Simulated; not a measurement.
The cell whose phonons are given is a generated cell of Si2W: the first start was made by placing the elements on the sites of a structure type, and the end was not matched to a known phase here, so it may be hypothetical. Known forms of Si2W include space group No. 139.

Phonons of a relaxed structure of Si$_{2}$W by density-functional perturbation theory (low response-accuracy setting, no LO–TO term) at Γ and zone-boundary points with q components 0 or ½ of the primitive reciprocal vectors. Calculation: PBEsol (plane waves to 420 eV, PAW, scalar-relativistic). Γ-centred k-mesh 10×10×10, Fermi–Dirac smearing 0.05 eV. The values are rounded to 5 cm⁻¹; in metals and narrow-gap cells they move by 10 % and more with mesh and smearing.

```yaml
crystal:
  lattice:
    - [-2.98072, 2.98072, 2.56418]
    - [2.98072, -2.98072, 2.56418]
    - [2.98072, 2.98072, -2.56418]
  atoms:
    - { symbol: Si, position: [0.64093, 0.14093, 0.78186] }
    - { symbol: Si, position: [0.85907, 0.64093, 0.50000] }
    - { symbol: Si, position: [0.14093, 0.35907, 0.50000] }
    - { symbol: Si, position: [0.35907, 0.85907, 0.21814] }
    - { symbol: W, position: [0.25000, 0.25000, 0.00000] }
    - { symbol: W, position: [0.75000, 0.75000, 0.00000] }
```

Space group I4/mcm (No. 140), AFLOW prototype A2B_tI12_140_h_a (C16, as in Al2Cu).

```json
[
 {"q": "Γ", "wavenumbers (cm⁻¹; i marks imaginary)": "0 (×3), 85 (×2), 205, 210, 220 (×2), 225 (×2), 240, 335 (×2), 355, 390, 420 (×2)"},
 {"q": "N (½, 0, 0)", "wavenumbers (cm⁻¹; i marks imaginary)": "120 (×2), 125 (×2), 185 (×2), 195 (×2), 220 (×2), 240 (×2), 355 (×2), 370 (×2), 425 (×2)"},
 {"q": "X (½, ½, 0)", "wavenumbers (cm⁻¹; i marks imaginary)": "80i, 85, 110, 165, 175 (×2), 195, 200, 205, 230, 235, 245, 325, 360, 365 (×2), 405, 435"},
 {"q": "M (½, ½, ½)", "wavenumbers (cm⁻¹; i marks imaginary)": "110, 130 (×2), 160 (×2), 180 (×3), 205, 225 (×2), 250, 345, 360 (×2), 385, 395, 445"}
]
```

Task: What do these wavenumbers say about the structure?

Result: It is dynamically unstable: imaginary modes at X (½, ½, 0) (80i cm⁻¹).

Task: The atoms are displaced along the most unstable mode at X (½, ½, 0) (largest move 0.15 Å) and cell and atoms are relaxed. What results?

Result: The pattern moves Si by 1.00, W by 0.33 (largest amplitude of each element, relative to the largest of all) and lowers the symmetry to Cmcm (No. 63) in a cell of 12 atoms. On relaxation it ends in Cmcm (No. 63), which lies lower in energy than the parent by several meV per atom; volume -0.9 %.

```cif
data_Si16W8
_chemical_formula_sum 'Si16 W8'
_space_group_name_H-M_alt 'Cmcm'
_space_group_IT_number 63
_space_group_name_Hall '-C 2c 2'
_cell_length_a 8.17627
_cell_length_b 5.25059
_cell_length_c 8.41168
_cell_angle_alpha 90.000
_cell_angle_beta 90.000
_cell_angle_gamma 90.000
loop_
_atom_site_label
_atom_site_type_symbol
_atom_site_symmetry_multiplicity
_atom_site_Wyckoff_symbol
_atom_site_fract_x
_atom_site_fract_y
_atom_site_fract_z
_atom_site_occupancy
Si1 Si 8 g 0.14585 0.27264 0.25000 1
Si2 Si 8 f 0.00000 0.69646 0.10867 1
W1 W 8 e 0.23414 0.00000 0.00000 1
```
(The calculation used a cell of 12 atoms; values per cell refer to that cell.)

No spin polarisation in the result.
